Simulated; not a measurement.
**B6P: computed property card**

B$_{6}$P:
```xyz
14
Lattice="2.9896 1.7261 3.9429 -2.9896 1.7261 3.9429 0.0000 -3.4521 3.9429" Properties=species:S:1:pos:R:3 pbc="T T T"
B     -1.5953     0.9211     4.2792
B      1.5953    -0.9211     7.5494
B      0.0000    -1.8421     4.2792
B      0.0000     1.8421     7.5494
B      1.5953     0.9211     4.2792
B     -1.5953    -0.9211     7.5494
B     -0.9381     0.5416     1.3883
B      0.9381    -0.5416    10.4403
B      0.0000    -1.0833     1.3883
B      0.0000     1.0833    10.4403
B      0.9381     0.5416     1.3883
B     -0.9381    -0.5416    10.4403
P      0.0000     0.0000     4.7922
P      0.0000     0.0000     7.0364
```

Space group R-3m (No. 166); conventional cell a = b = 5.9793 Å, c = 11.8286 Å, α = β = 90.00°, γ = 120.00°.

Method: plane-wave PAW r²SCAN. Geometry: relaxed at this level of theory. Other levels are named where they apply.

Cell and energy:

Volume per atom: 8.72 Å³
Density: 2.61 g/cm³
Formation energy from the elements (no fitted shifts): -0.33 eV/atom

Electronic structure:

* **Band gap**: 2.67 eV (indirect)
* **Valence-band maximum**: at T
* **Conduction-band minimum**: at L (3 equivalent valleys)
* **Smallest direct gap on the standard path**: 2.74 eV
* **Electron effective mass**: 0.19, 0.52, 1.0 mₑ (principal values)
* **Hole effective mass**: 0.32, 1.0, 1.0 mₑ (principal values)
* **HSE06 gap on the r²SCAN cell**: 3.22 eV

Mechanics:

Bulk modulus (Birch–Murnaghan fit): 206 GPa
Pressure derivative B′: 3.7
Elastic constants (relaxed ions, GPa): C11 = 494, C12 = 86.4, C13 = 70.1, C14 = -7.9, C33 = 428, C44 = 209
Mechanical stability: stable (all eigenvalues of C positive)
Hill bulk and shear moduli: 207 and 203 GPa
Young's modulus: 460 GPa
Poisson's ratio: 0.13
Debye temperature from the elastic constants: 1400 K

Dielectric response:

* **Electronic dielectric constant ε∞ (DFPT)**: 7.30 (xx = yy), 7.27 (zz)
* **Static dielectric constant ε0 (ions relaxed, cell fixed)**: 7.46 (xx = yy), 7.74 (zz)
* **Born charges (a third of the trace)**: B -0.22 to -0.08, P +0.91 e

Phonons:

- Highest zone-centre frequency (without LO–TO term) = 1061 cm⁻¹
- Zone-centre stability = no imaginary mode at Γ
- Dynamical stability on the path = stable (no imaginary branch)
- Zero-point energy = 127.9 meV/atom
- Vibrational entropy at 300 K = 6.3 J/(K·mol of atoms)

Charges:

* **Bader charges**: B +0.12 to +0.14, P -0.81 e

The workflow started from a Materials Project entry (that database holds measured and hypothetical structures alike); the Crystallography Open Database copy checked does not list it. Whether it is the stable phase at ambient conditions was not checked. Symmetry was held in the r²SCAN relaxation. The references are the lowest solids computed at this level, not always the standard phases.

Potentials: the earlier of the program's two PAW sets. The files were generated under PBE; for other functionals the program regenerates the frozen cores, and for LDA and PBEsol the local potential too.
